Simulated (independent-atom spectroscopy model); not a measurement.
## X-ray reflectivity of SrTiO₃ / BaTiO₃ / WS₂ / In₂O₃ / MgO

Model calculation of the specular X-ray reflectivity by Parratt recursion with Névot-Croce roughness and Henke factors; no beam divergence or background; θ is the grazing angle of incidence, not 2θ. Photon energy 8047.8 eV; layers from the top.

| layer | density (g/cm³) | thickness (nm) | roughness of its top (nm) |
| --- | --- | --- | --- |
| SrTiO₃ | 4.87 | 13.6 | 0.51 |
| BaTiO₃ | 5.23 | 19.4 | 0.7 |
| WS₂ | 7.16 | 4.68 | 0.51 |
| In₂O₃ | 6.84 | 3.71 | 0.19 |
| MgO | 3.58 | substrate | 0.1 |

(θ (°), log₁₀ R): (0.070, -0.01), (0.090, -0.01), (0.110, -0.02), (0.130, -0.02), (0.150, -0.02), (0.170, -0.03), (0.190, -0.03), (0.210, -0.04), (0.230, -0.05), (0.250, -0.06), (0.270, -0.08), (0.290, -0.12), (0.310, -0.27), (0.330, -0.70), (0.350, -0.71), (0.370, -1.44), (0.390, -1.38), (0.410, -1.03), (0.430, -1.34), (0.450, -2.54), (0.470, -1.66), (0.490, -1.40), (0.510, -1.60), (0.530, -2.27), (0.550, -2.48), (0.570, -2.02), (0.590, -2.04), (0.610, -2.41), (0.630, -2.76), (0.650, -2.46), (0.670, -2.39), (0.690, -2.66), (0.710, -3.08), (0.730, -2.69), (0.750, -2.42), (0.770, -2.47), (0.790, -2.89), (0.810, -3.90), (0.830, -3.01), (0.850, -2.64), (0.870, -2.64), (0.890, -2.98), (0.910, -4.16), (0.930, -3.55), (0.950, -2.99), (0.970, -2.91), (0.990, -3.16), (1.010, -3.84), (1.030, -3.92), (1.050, -3.36), (1.070, -3.25), (1.090, -3.44), (1.110, -3.88), (1.130, -3.86), (1.150, -3.56), (1.170, -3.55), (1.190, -3.88), (1.210, -4.63), (1.230, -3.99), (1.250, -3.59)

The reflectivity stays below one half from 0.33° on. Away from its ends the grid shows 10 minima deeper than 0.02 in log₁₀ R, and log₁₀ R is -3.6 at 1.25°.
